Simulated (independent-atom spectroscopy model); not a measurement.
Simulated ion backscattering from a thin film (Rutherford cross sections with L'Ecuyer screening, mean atomic weights, no energy loss or resonances); ideal resolution, and atoms about as light as the ion give no peak. Conditions: 2.3 MeV ⁴He ions, scattering angle 165°.

Q: Which composition gives this spectrum?

```
energy (keV)  relative intensity
        1941                12.9
        2021               100.0
        2062                82.9
```

In this model the signal per atom, relative to the largest, is 0.468 for the peak at 1941, 0.723 for the peak at 2021, 1.00 for the peak at 2062.

A. Nd₃NbSb₅
B. Nd₃Nb₂Sb₃
C. Nd₂NbSb₅
D. Nd₂NbSb₇

A: A. Assignments: 1941 Nb, 2021 Sb, 2062 Nd. Intensity over signal per atom gives Nb 12.9/0.468 ≈ 28, Sb 100.0/0.723 ≈ 140, Nd 82.9/1.00 ≈ 83, in the ratio 1 : 5 : 3.
